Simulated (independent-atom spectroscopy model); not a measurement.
**X-ray reflectivity of Nb / SiC**

Calculated: specular X-ray reflectivity by Parratt recursion with Névot-Croce roughness and Henke factors; no beam divergence or background; θ is the grazing angle of incidence, not 2θ. Photon energy 6930.3 eV; layers from the top.

| layer | density (g/cm³) | thickness (nm) | roughness of its top (nm) |
| --- | --- | --- | --- |
| Nb | 7.36 | 5.62 | 0.14 |
| SiC | 3.21 | substrate | 0.65 |

(θ (°), log₁₀ R): (0.100, -0.02), (0.150, -0.03), (0.200, -0.04), (0.250, -0.06), (0.300, -0.10), (0.350, -0.34), (0.400, -0.51), (0.450, -0.66), (0.500, -0.82), (0.550, -0.99), (0.600, -1.17), (0.650, -1.36), (0.700, -1.57), (0.750, -1.79), (0.800, -2.03), (0.850, -2.29), (0.900, -2.57), (0.950, -2.83), (1.000, -3.01), (1.050, -3.07), (1.100, -3.04), (1.150, -2.99), (1.200, -2.95), (1.250, -2.94), (1.300, -2.94), (1.350, -2.97), (1.400, -3.02), (1.450, -3.09), (1.500, -3.17), (1.550, -3.27), (1.600, -3.38), (1.650, -3.50), (1.700, -3.63), (1.750, -3.75), (1.800, -3.85), (1.850, -3.93), (1.900, -3.97), (1.950, -3.99), (2.000, -3.99), (2.050, -3.99), (2.100, -3.99), (2.150, -4.00), (2.200, -4.02), (2.250, -4.04), (2.300, -4.08), (2.350, -4.13), (2.400, -4.18), (2.450, -4.24), (2.500, -4.30), (2.550, -4.36), (2.600, -4.42), (2.650, -4.47), (2.700, -4.52), (2.750, -4.56), (2.800, -4.59), (2.850, -4.61), (2.900, -4.64), (2.950, -4.66), (3.000, -4.68), (3.050, -4.70)

The reflectivity stays below one half from 0.35° on. Away from its ends the grid shows 1 minimum deeper than 0.02 in log₁₀ R, and log₁₀ R is -4.7 at 3.05°.
